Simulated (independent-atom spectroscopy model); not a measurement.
Angle-resolved photoemission from 5 nm NiO on Si

Calculated: angle-resolved photoelectron peak ratio of a uniform film on a substrate, with effective attenuation lengths from TPP-2M inelastic mean free paths (nominal band gaps) corrected for elastic scattering by the single-scattering albedo, Dirac-Hartree-Slater cross sections, magic-angle geometry in the dipole approximation. Angles are from the surface normal. Film NiO (6.03 g/cm³) on Si (2.33 g/cm³), photon energy 5414.7 eV, peaks Ni 2s (film) and Si 1s (substrate).

Attenuation lengths: 5.77 nm for the film peak in the film, 4.80 nm for the substrate peak in the film and 6.42 nm in the substrate.

The ratio is R = R∞·[1 − exp(−d/(L_f cos θ))]/exp(−d/(L_s cos θ)), with L_f and L_s the first two lengths and R∞ = 0.5750 the ratio of the bulk signals, which holds the third.

```
emission angle (°)  film/substrate ratio
                 0                 0.945
                10                 0.969
                20                  1.05
                30                  1.21
                40                  1.52
                45                  1.77
                50                  2.15
                55                  2.76
```
